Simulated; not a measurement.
The lowest calculated structure of Ga$_{2}$O$_{3}$ and denser ones, each relaxed at zero pressure. Level of theory: r2SCAN (plane waves to 500 eV, PAW, scalar-relativistic).

```tsv
structure	E − E(first row) (eV/atom)	V (Å³/atom)
C2/m, mS20	0	10.50
P4/mbm, tP10	0.85	9.45
Ia-3, cI80, bixbyite type	0.034	9.94
```

Task: Estimate from H = E + PV, with the volumes held at these values, the pressure at which each denser structure becomes favourable. Which of these comes first?

Result: The enthalpies cross at P = ΔE / (−ΔV); 1 eV/Å³ is 160.2 GPa.
- Ia-3, cI80, bixbyite type: 0.034 / (10.50 − 9.94) × 160.2 ≈ 9.7 GPa
- P4/mbm, tP10: 0.85 / (10.50 − 9.45) × 160.2 ≈ 130 GPa (too high for this estimate to mean much)

First among these: Ia-3, cI80, bixbyite type, near 9.7 GPa. The corundum-type phase (α-Ga$_{2}$O$_{3}$, R-3c), which is the known high-pressure form, is not among the rows, so this is not a prediction of the first transition of real Ga$_{2}$O$_{3}$. This leaves out the compression of both phases, so the common tangent of the full E(V) curves can lie elsewhere, the more so the higher the pressure; energy differences of these cells are good to about 0.01 eV/atom.

2 runs with a doubtful electronic state, a coarser numerical grid, an end not at rest or a source that can't be used are left out. 2 generated cells of layers, chains or molecules, poorly bound without dispersion, are left out. Each run could gain symmetry but not lose that of its start, so entries can be saddle points. From databases, or of a type measured for this composition: C2/m, mS20; the others are generated cells (placed on structure types, drawn at random, substituted or restacked) that were not matched to a known phase here. Static energies at zero pressure. No spin polarisation in the result. Gaps of cells over 8 atoms come from the SCF mesh and high-symmetry points alone.
